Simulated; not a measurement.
With plane-wave PAW r²SCAN, HfO₂ in the fluorite structure (Fm-3m) relaxes to a = 5.058 Å. Hf has 8 nearest neighbours from 2.19 Å (cubic); O has 4 nearest neighbours from 2.19 Å (tetrahedral). Its formation energy from the elements is -3.69 eV/atom, with no fitted shifts.

The Kohn–Sham gap is 4.30 eV (direct). The valence maximum lies at X and the conduction minimum at X (3 equivalent valleys). The screened hybrid HSE06 puts the gap at 5.41 eV. Gap from r²SCAN with spin–orbit coupling: 4.31 eV. The electron mass is 0.76, 0.76, 1.2 mₑ (principal values). The hole mass is 0.28, 2.9, 2.9 mₑ (principal values).

An equation-of-state fit gives a bulk modulus of 271 GPa. The relaxed-ion elastic constants in GPa are C11 = 599, C12 = 107, C44 = 74.1. The elastic constants imply a Debye temperature near 508 K. Perturbation theory gives ε∞ = 4.91. Letting the ions move raises it to ε0 = 34.9. Born charges are Hf +5.50, O -2.75 e. The phonon dispersion is unstable, down to 180i cm⁻¹. Without the LO–TO term the highest mode at Γ lies at 17.78 THz. Bader charges are Hf +2.77, O -1.39 e.

This is a known high-temperature phase of the composition, computed here at zero pressure and temperature. Symmetry was held in the r²SCAN relaxation. The run is not spin-polarised. The references are the lowest solids computed at this level, not always the standard phases (solids in place of the gases). Spin–orbit coupling is left out wherever it is not named.

Potentials: the later of the program's two PAW sets.
